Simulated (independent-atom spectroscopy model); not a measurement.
Calculated: specular X-ray reflectivity by Parratt recursion with Névot-Croce roughness and Henke factors; no beam divergence or background; θ is the grazing angle of incidence, not 2θ. Photon energy 8047.8 eV (λ = 1.5406 Å).

Task: A film of Nb lies on InP (density 4.81 g/cm³, roughness 0.27 nm). What thickness, density and surface roughness give this curve?

```csv
θ (°),log₁₀ R
0.08,-0.01
0.11,-0.02
0.14,-0.02
0.17,-0.03
0.2,-0.03
0.23,-0.04
0.26,-0.05
0.29,-0.06
0.32,-0.08
0.35,-0.11
0.38,-0.21
0.41,-0.66
0.44,-0.86
0.47,-1.17
0.5,-1.15
0.53,-1.73
0.56,-1.48
0.59,-1.60
0.62,-2.15
0.65,-1.85
0.68,-1.87
0.71,-2.40
0.74,-2.29
0.77,-2.10
0.8,-2.42
0.83,-2.81
0.86,-2.42
0.89,-2.44
0.92,-2.94
0.95,-2.93
0.98,-2.61
1.01,-2.78
1.04,-3.35
1.07,-3.03
1.1,-2.83
1.13,-3.12
1.16,-3.63
1.19,-3.17
1.22,-3.06
1.25,-3.44
1.28,-3.81
1.31,-3.32
1.34,-3.28
1.37,-3.73
1.4,-3.95
1.43,-3.48
1.46,-3.49
1.49,-4.01
1.52,-4.08
1.55,-3.63
```

Result: The curve was made with thickness 36.4 nm, density 8.13 g/cm³ and roughness 0.39 nm. In a fit the fringe spacing fixes the thickness, the fringe contrast, and the critical angle where the film's is the higher one, the density, and the decay at high angle the roughness. Three successive clear minima on this grid, from 1.28° to 1.52°, give λ/(2Δsin θ) ≈ 37 nm without a refraction correction.
